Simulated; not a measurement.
# Is this Zn3CdO stable against decomposition?

Theory: DFT PBE, scalar-relativistic, plane waves, PAW. All cells share a 420 eV cutoff and Γ-centred k meshes spaced at most about 0.3 Å⁻¹ (about 0.25 or finer for metals, 2π included). No spin polarisation.

Formation energies are uncorrected and refer to the elements' standard structures at the same level (O₂ as a molecule).

All energies are static (0 K, no zero-point motion).

The competitors are the elements and 6 reference phases of this chemical system (from databases or known types: CdO, CdO2, Zn5O12, ZnCdO2, ZnO, ZnO2), relaxed at the same level; other known phases may be missing.

The candidate was reached from: random cell.

```cif
data_structure
_symmetry_space_group_name_H-M 'P6/mmm'
_symmetry_Int_Tables_number 191
_cell_length_a 4.9937
_cell_length_b 4.9937
_cell_length_c 4.4821
_cell_angle_alpha 90.000
_cell_angle_beta 90.000
_cell_angle_gamma 120.000
_cell_volume 96.80
loop_
_atom_site_label
_atom_site_type_symbol
_atom_site_symmetry_multiplicity
_atom_site_Wyckoff_symbol
_atom_site_fract_x
_atom_site_fract_y
_atom_site_fract_z
_atom_site_occupancy
Zn1 Zn 3 g 0.50000 0.00000 0.50000 1
Cd1 Cd 1 a 0.00000 0.00000 0.00000 1
O1 O 1 b 0.00000 0.00000 0.50000 1
```

**Question.** Is it stable, and against what?

**Answer.** Not stable. Its formation energy is 0.034 eV/atom. The lowest competing mixture at this composition is this:

```csv
phase,space group,source,share of atoms,ΔE_f (eV/atom)
Zn,-,element,0.4000,-0.0039
Cd,-,element,0.2000,-0.0060
ZnO,P6_3mc (No. 186),Materials Project,0.4000,-1.424
```

The lowest database cells of Zn (-0.0039) and Cd (-0.0060) lie slightly below the reference, hence the non-zero entries.

The mixture lies at -0.572 eV/atom, and the candidate lies 0.61 eV/atom above it. The candidate matches no cell in the subsets of the Crystallography Open Database and the Materials Project at hand. A phase this far over the hull is unlikely to be made.
